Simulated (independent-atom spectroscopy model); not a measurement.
# Hf₄ZnGa₁₁: ion backscattering

Material: Hf₄ZnGa₁₁, density 9.369 g/cm³ (from a DFT-relaxed cell). Calculated for a thin film: kinematic factor at the mean atomic weight, Rutherford cross section in the laboratory frame with L'Ecuyer screening, area = atoms × cross section. Energy loss, isotope splitting and nuclear resonances are left out, resolution is ideal, and atoms about as light as the ion give no peak.

Conditions: 1 MeV ⁴He ions, scattering angle 120°.

```tsv
energy (keV)	assignment	relative intensity	kinematic factor	cross section (b/sr)
832	Zn	4.4	0.8320	8.18
842	Ga	51.9	0.8416	8.73
935	Hf	100.0	0.9349	46.3
```
